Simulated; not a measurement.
An input for a plane-wave PAW code:

```yaml
crystal:
  lattice:
    - [-3.7048153117, 3.7048153117, 2.9039467628]
    - [3.7048153117, -3.7048153117, 2.9039467628]
    - [3.7048153117, 3.7048153117, -2.9039467628]
  atoms:
    - { symbol: Th, position: [0.159321591, 0.659321591, 0.818643182] }
    - { symbol: Th, position: [0.659321591, 0.840678409, 0.5] }
    - { symbol: Th, position: [0.840678409, 0.340678409, 0.181356818] }
    - { symbol: Th, position: [0.340678409, 0.159321591, 0.5] }
    - { symbol: Ga, position: [0.75, 0.75, 0.0] }
    - { symbol: Ga, position: [0.25, 0.25, 0.0] }
basis:
  ecutwfc: 420
  ecutrho_ratio: 4
kpoints:
  mp_grid: { grid: [4, 4, 4] }
hamiltonian:
  xc: pbesol
scf:
  occupations: { method: gaussian, width: 0.05 }
output:
  forces: true
  stress: true
  eigenvalues: true
relax:
  f_tol: 0.04
  max_steps: 40
  cell: { stress_tol: 0.4, fix: [volume] }
```

Launched as:
```sh
dft run input.yaml --threads 4 --pin off --max-ram 8192MiB --backend cpu --events-out ev --progress --plain --runs-dir out
```

The chain of runs began from a cell as deposited in COD, expanded in volume.

What will the run give?

Energy lowered by 0.5 meV/atom, pressure -0.1 GPa, gap on the mesh zero (metallic) (PBEsol, scalar-relativistic).

Output, machine lines left out:

```
Pseudopotentials: kind: paw
Pseudopotential: Th, paw, valence charge 12, recommended cutoff 420 eV (normal), Th.paw
Pseudopotential: Ga, paw, valence charge 13, recommended cutoff 420 eV (normal), Ga.paw
Crystal: 6 atoms, lattice volume = 159.434 Å³
Basis set: ecut = 420 eV, 3081 PW (Γ), exchange–correlation on 90×90×90 points (8 copies of the dense FFT grid, shifted against one another)
Bands: 45, of which v1, the nominal top of the filled ones, is band 37 counted from 1 (36 counted from 0)
Symmetry: 16 space group operations
Space group: I4/mcm (ITA 140), of the structure as read, at distance tolerance 5.4e-5 Å
k-points: 13 of 64
Initial density: superposition of atomic densities (neutral atoms: chi_scale 0, normalization atom), corrected by the library's trained network
Initial wavefunctions: pseudopotential atomic-orbital guess
Functional: x = pbesol(κ = 0.804, μ = 0.12346), c = pbesol(β = 0.046)
```

SCF trace (energy estimate counted from the last row; the run made several SCF loops, for ionic steps, more bands or searches for a lower state, numbered loop.iteration):
```tsv
iteration	ΔE (eV)	density residual (eV)
1.1	-2.0e-04	2.34e-2
1.2	2.8e-03	7.92e-3
1.3	2.5e-03	1.01e-3
1.4	3.3e-03	4.18e-5
1.5	3.1e-03	1.65e-6
1.6	3.1e-03	3.05e-7
1.7	3.1e-03	3.74e-9
2.1	-3.0e-04	1.55e-3
2.2	-5.4e-05	5.16e-4
2.3	-3.5e-05	1.28e-5
2.4	-2.4e-05	2.75e-6
2.5	-2.4e-05	3.28e-7
3.1	1.0e-04	5.63e-7
3.2	-1.0e-06	1.83e-7
3.3	0.000	1.27e-8
3.4	0.000	2.65e-9
```

```
SCF converged after 4 iterations
Free energy (F): -59713.026260 eV
E sigma→0 (E₀):  -59713.017553 eV
Entropy (-TS):   -0.017412 eV (-2.902 meV/atom)
Fermi energy:    14.674792 eV
--- Per-component energies (eV) ---
  E_band       = 30.315322
  E_kinetic    = 1135.518818
  E_local      = -5272.300963  (includes V_loc(G=0)·N_el)
  E_nonlocal   = 1480.056719
  E_hartree    = 2258.476803
  E_xc         = -1685.862085
  E_vxc        = -834.000360  (∫ρ·V_xc dr)
  E_paw        = -51384.167040  (= ΣΔE_a)
  E_vpaw       = -995.912996  (= ΣTr[D̂ρ^β])
  E_aug_tail   = -0.000251  (compensation charges beyond the density's cutoff)
  E_ewald      = -6247.006118
  E_core_change = 2.275270  (= ΣΔE_core)
  E_smearing   = -0.017412  (= −TS)
--- Forces (eV/Å), atoms counted from 1 ---
  atom   1  Th     0.00076490     0.00076490     0.00000000
  atom   2  Th    -0.00076490     0.00076490     0.00000000
  atom   3  Th    -0.00076490    -0.00076490     0.00000000
  atom   4  Th     0.00076490    -0.00076490     0.00000000
  atom   5  Ga     0.00000000     0.00000000     0.00000000
  atom   6  Ga     0.00000000     0.00000000     0.00000000
--- Stress (GPa, compression-positive) ---
        0.037382       0.000000       0.000000
        0.000000       0.037382       0.000000
        0.000000       0.000000      -0.235524
  P = ⅓ Tr σ = -0.0536 GPa (-0.536 kbar)
--- Relaxed structure (2 steps of the walk, 2 accepted, 1 SCFs on fresh bases) ---
  F+E_penalty+E_count = -59713.02625972 eV   max|allowed force component| = 7.649e-4 eV/Å   (the final SCF, on the basis selected at the relaxed cell)
  cell:  # Å, volume = 159.4343 Å³
    - [-3.71730, 3.71730, 2.88447]
    - [3.71730, -3.71730, 2.88447]
    - [3.71730, 3.71730, -2.88447]
  atoms:
    - { symbol: Th, position: [0.15923, 0.65923, 0.81846] }
    - { symbol: Th, position: [0.65923, 0.84077, 0.5] }
    - { symbol: Th, position: [0.84077, 0.34077, 0.18154] }
    - { symbol: Th, position: [0.34077, 0.15923, 0.5] }
    - { symbol: Ga, position: [0.75, 0.75, 0.00000] }
    - { symbol: Ga, position: [0.25, 0.25, 0.00000] }
```

Cost: 6.7 s on 4 threads of Arm Neoverse V1, on a shared host, peak memory 0.62 GiB.

For elements this heavy, spin–orbit coupling would shift levels and gaps; it isn't included here. The k-mesh is coarse, so small energy differences aren't converged.
